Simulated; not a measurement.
The relaxed structure here is a generated cell of GaCuSe2: the first start was made by placing the elements on the sites of a structure type, and the end was not matched to a known phase here, so it may be hypothetical. Known forms of GaCuSe2 include space group No. 122.

One stationary structure of GaCuSe₂. These are r2SCAN (plane waves to 500 eV, PAW, scalar-relativistic) values and carry that method's errors.

```xyz
4
Lattice="3.5988 0.0000 0.0000 0.0000 3.5116 3.6925 0.0000 -3.5116 3.6925" Properties=species:S:1:pos:R:3 pbc="T T T"
Se     1.7994     1.7994     2.6784
Se     1.7994    -1.7994     2.6784
Ga     0.0000     0.0000     6.5012
Cu     1.7994     0.0000     4.3685
```

Find the space group and the Wyckoff positions (tolerance 0.01 Å).

Space group Amm2 (No. 38); a = 3.599 Å, b = 7.023 Å, c = 7.385 Å, α = 90.00°, β = 90.00°, γ = 90.00°

| atom | site | symmetry | x | y | z |
|---|---|---|---|---|---|
| Se | 4e | m.. | 0.5000 | 0.2562 | 0.3627 |
| Ga | 2a | mm2 | 0.0000 | 0.0000 | 0.8803 |
| Cu | 2b | mm2 | 0.5000 | 0.5000 | 0.0915 |

Give the shortest distances between elements (the closest pairs, up to four, under 3.6 Å).

Cu–Se 2.47 Å; Ga–Se 2.49 Å; Cu–Ga 2.79 Å; Se–Se 3.42 Å.

```yaml
volume_per_atom: 23.33 Å³
density: 5.18 g/cm³
band_gap: no gap (metallic)
Density of states at the Fermi level: about 0.26 states/eV/atom (0.05 eV Fermi–Dirac broadening, 13×9×9 k-mesh)
```

The run was done without spin polarisation, so magnetic moments were not tested.

The run could not lose the symmetry of its start, so the end can be a saddle point.
